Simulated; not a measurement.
Consider the following.

PdCl2:
```yaml
crystal:
  lattice:
    - [3.54609, 0.00000, 0.00000]
    - [0.00000, 10.50831, 0.00000]
    - [0.00000, 0.00000, 3.34665]
  atoms:
    - { symbol: Pd, position: [0.00000, 0.00000, 0.50000] }
    - { symbol: Pd, position: [0.50000, 0.50000, 0.00000] }
    - { symbol: Cl, position: [0.63933, 0.63926, 0.50000] }
    - { symbol: Cl, position: [0.36067, 0.36074, 0.50000] }
    - { symbol: Cl, position: [0.86067, 0.13926, 0.00000] }
    - { symbol: Cl, position: [0.13933, 0.86074, 0.00000] }
```

This is the LDA-relaxed structure. Tensor components refer to the Cartesian frame of this cell.

Q: All from LDA (plane waves, PAW), unless another level is named. Give the HSE06 gap on the LDA cell.

A: 2.24 eV.

Q: What about the formation energy from the elements (no fitted shifts)?

A: -0.43 eV/atom.

Q: Give the electron effective mass with spin–orbit coupling.

A: 0.37, 0.77, 4.1 mₑ (principal values).

Q: Predict the band gap.

A: 0.53 eV (indirect).

Q: Next, the hole effective mass with spin–orbit coupling?

A: 1.4, 1.9, 1.9 mₑ (principal values).

Q: Give the conduction-band minimum.

A: on the Γ–Z line, 54 % of the way from Γ (k = 0.000, 0.000, 0.271) (2 equivalent valleys).

Space group Pnnm. The workflow started from a Materials Project entry (that database holds measured and hypothetical structures alike); the Crystallography Open Database files this formula in space group No. 58, but the cells were not matched. Whether it is the stable phase at ambient conditions was not checked. The LDA relaxation kept the symmetry of its start; whether a distortion lowers the energy is not shown. No spin polarisation was allowed. A crystal of weakly bound chains computed without a dispersion correction: the cell and the soft elastic constants depend strongly on that. The references are the lowest solids computed at this level, not always the standard phases (solids in place of the gases). Scalar-relativistic: spin–orbit coupling is off unless named, which matters more the heavier the elements.

Potentials: the later of the program's two PAW sets.
